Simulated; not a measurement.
EuGa2:
```
EuGa2
1.0
   -2.28093     3.76579     3.82005
    2.28093    -3.76579     3.82005
    2.28093     3.76579    -3.82005
Eu Ga
2 4
Direct
  0.70554   0.45554   0.25000
  0.29446   0.54446   0.75000
  0.09992   0.16136   0.93856
  0.90008   0.83864   0.06144
  0.72280   0.16136   0.56144
  0.27720   0.83864   0.43856
```
The run started spin-polarised and ended ferromagnetic.

Relaxed with r²SCAN. Special points in fractions of this cell's reciprocal vectors: Γ (0.000, 0.000, 0.000); X (0.500, 0.500, -0.500); F2 (0.339, 0.661, -0.339); Σ0 (-0.339, 0.339, 0.339); Y0 (0.493, -0.493, 0.493); U0 (0.507, 0.493, -0.493); R (0.000, 0.500, 0.000); W (0.250, 0.250, 0.250); S (0.500, 0.000, 0.000); T (0.000, 0.000, 0.500).

Problem. List the band energies nearest the Fermi level at these points for r²SCAN (plane waves, PAW).

Solution. In eV from the Fermi level; about four levels below and three above (degenerate sets whole), none deeper than 8.9 eV; points with the same levels are listed once.

```csv
k,below,above
Γ ↑,-0.45 -0.44 -0.42 -0.38 -0.30,0.21 0.53 1.70
X ↑,-0.43 -0.42 -0.38 -0.33,0.52 0.64 1.06
F2 ↑,-0.40 -0.40 -0.38 -0.34 -0.23,0.95 1.55 1.73
R ↑,-0.39 -0.34 -0.34 -0.32,0.87 1.84 2.36
W ↑,-0.40 -0.40 -0.38 -0.38,0.13 0.13 1.39 1.39
S ↑,-0.38 -0.22 -0.13 -0.02,0.38 1.28 2.16
T ↑,-0.38 -0.38 -0.32 -0.32,0.15 0.15 2.35 2.35
Γ ↓,-1.99 -1.85 -0.96 -0.10,1.81 2.28 2.36
X ↓,-6.89 -3.70 -1.95 -0.73,0.46 0.52 1.02
F2 ↓,-3.36 -2.67 -1.15 -0.24,1.52 1.93 2.34
R ↓,-2.43 -2.15 -1.70 -0.90,0.39 1.45 2.29
W ↓,-1.84 -1.84 -1.23 -1.23,0.93 0.93 1.75 1.75
S ↓,-2.17 -2.06 -0.87 -0.33,0.35 0.66 2.17
T ↓,-2.58 -2.58 -1.19 -1.19,1.05 1.05 2.78 2.78
```

Space group Imma. The first step of the workflow began from a Materials Project structure, measured or hypothetical; the Crystallography Open Database files this formula in space group No. 74, but the cells were not matched. Whether it is the stable phase at ambient conditions was not checked. Symmetry was held in the r²SCAN relaxation; whether a distortion lowers the energy is not shown. The final state is ferromagnetic, the only order run, not a proven ground state. Caveat: open 4f shells can settle in a state that is not the lowest. Other orbital occupations within this spin state were not tried. No Hubbard U is applied. Spin–orbit coupling is left out wherever it is not named.

Potentials: the later of the program's two PAW sets.
